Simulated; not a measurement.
LaAsO4, first-principles data

LaAsO$_{4}$:
```xyz
24
Lattice="6.8378 0.0000 0.0000 0.0000 7.2981 0.0000 -5.0065 0.0000 6.8731" Properties=species:S:1:pos:R:3 pbc="T T T"
La    -0.1346     4.7655     1.9520
La     1.9659     2.5326     4.9211
La     4.4692     1.1165     1.4845
La    -2.6379     6.1817     5.3885
As     3.2122     4.8287     2.0892
As    -1.3810     2.4694     4.7838
As     1.1223     1.1797     1.3473
As     0.7090     6.1185     5.5257
O      2.0688     4.4155     3.2977
O     -0.2375     2.8827     3.5753
O      2.2658     0.7664     0.1388
O     -0.4345     6.5317     6.7343
O      4.1543     6.1323     2.6875
O     -2.3230     1.1658     4.1856
O      0.1803     2.4833     0.7491
O      1.6510     4.8149     6.1240
O     -0.3639     5.7522     4.2524
O      2.1951     1.5459     2.6207
O     -0.3081     2.1031     6.0572
O      2.1394     5.1950     0.8158
O      1.8753     0.0219     5.1839
O     -0.0440     7.2762     1.6892
O     -2.5473     3.6710     5.1257
O      4.3786     3.6271     1.7474
```

Space group P2_1/c (No. 14); conventional cell a = 6.8378 Å, b = 7.2981 Å, c = 8.5032 Å, α = γ = 90.00°, β = 126.07°.

Method: plane-wave PAW PBE. The cell and atoms are relaxed at this level. Other levels are named where they apply.

Cell and energy:

- Volume per atom = 14.29 Å³
- Density = 5.38 g/cm³
- Formation energy from the elements (no fitted shifts) = -2.34 eV/atom

Electronic structure:

Band gap: 4.15 eV (indirect)
Valence-band maximum: at Y2 (k = 0.500, 0.000, 0.000 in fractions of the reciprocal vectors)
Conduction-band minimum: at Γ
Smallest direct gap on the standard path: 4.25 eV

The first step of the workflow began from a Materials Project structure, measured or hypothetical; the Crystallography Open Database copy checked does not list it. Its standing as an ambient phase is unchecked. The PBE relaxation kept the symmetry of its start; whether a distortion lowers the energy is not shown. The references are the lowest solids computed at this level, not always the standard phases (solids in place of the gases). Spin–orbit coupling is left out wherever it is not named.

Potentials: the earlier of the program's two PAW sets.
